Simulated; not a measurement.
**ZrO2, first-principles data**

ZrO₂:
```xyz
12
Lattice="5.1893 0.0000 0.0000 0.0000 5.2417 0.0000 -0.9038 0.0000 5.3026" Properties=species:S:1:pos:R:3 pbc="T T T"
Zr     3.0447     5.0119     4.1883
Zr     1.2408     0.2299     1.1144
Zr     0.7889     2.3910     3.7657
Zr     3.4966     2.8507     1.5370
O     -0.4317     0.9112     4.5082
O      4.7172     4.3305     0.7944
O      4.2653     3.5321     3.4457
O      0.0202     1.7097     1.8569
O      2.8262     1.3458     0.1310
O      1.4593     3.8960     5.1716
O      1.9112     3.9666     2.5203
O      2.3743     1.2751     2.7824
```

Space group P2_1/c (No. 14); conventional cell a = 5.1893 Å, b = 5.2417 Å, c = 5.3791 Å, α = γ = 90.00°, β = 99.67°.

Method: PBE in a plane-wave PAW code. The cell and atoms are relaxed at this level. Other levels are named where they apply.

### Cell and energy

- Volume per atom = 12.02 Å³
- Density = 5.67 g/cm³
- Formation energy from the elements (no fitted shifts) = -3.40 eV/atom

### Electronic structure

Band gap: 3.66 eV (indirect)
Valence-band maximum: at Γ
Conduction-band minimum: at Y2 (k = 0.500, 0.000, 0.000 in fractions of the reciprocal vectors)
Smallest direct gap on the standard path: 3.72 eV
Hole effective mass: 2.8 along y, 1.4 along z (mₑ)
Hole effective mass with spin–orbit coupling: 2.8 along y, 1.4 along z (mₑ)
Gap with spin–orbit coupling: 3.66 eV

The PBE relaxation kept the symmetry of its start. The run is not spin-polarised. The references are the lowest solids computed at this level, not always the standard phases (solids in place of the gases). Spin–orbit coupling is left out wherever it is not named.

Potentials: the earlier of the program's two PAW sets.
